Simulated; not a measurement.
A starting guess for MgF₂:

```
CELL_PARAMETERS angstrom
      4.62130     0.00000     0.00000
      0.00000     4.62130     0.00000
      0.00000     0.00000     3.01590
ATOMIC_POSITIONS crystal
  Mg 0.00000 0.00000 0.00000
  Mg 0.50000 0.50000 0.50000
  F  0.30280 0.30280 0.00000
  F  0.19720 0.80280 0.50000
  F  0.69720 0.69720 0.00000
  F  0.80280 0.19720 0.50000
```

Question: What pressure and largest force component does r²SCAN in a plane-wave PAW code find here?

Answer: 1.2 GPa and 0.02 eV/Å.

Question: Cell and atoms are relaxed under the start's symmetry. What changes?

Answer: The volume grows by 1.1 % and the energy changes by -1 meV/atom; space group P4_2/mnm. Structure at the end of this first relaxation, on a coarse k-mesh:
```
CELL_PARAMETERS angstrom
      4.62226     0.00000     0.00000
      0.00000     4.62226     0.00000
      0.00000     0.00000     3.04641
ATOMIC_POSITIONS crystal
  Mg 0.00000 0.00000 0.00000
  Mg 0.50000 0.50000 0.50000
  F  0.30298 0.30298 0.00000
  F  0.19702 0.80298 0.50000
  F  0.69702 0.69702 0.00000
  F  0.80298 0.19702 0.50000
```

The r²SCAN relaxation kept the symmetry of its start.

Potentials: the later of the program's two PAW sets.
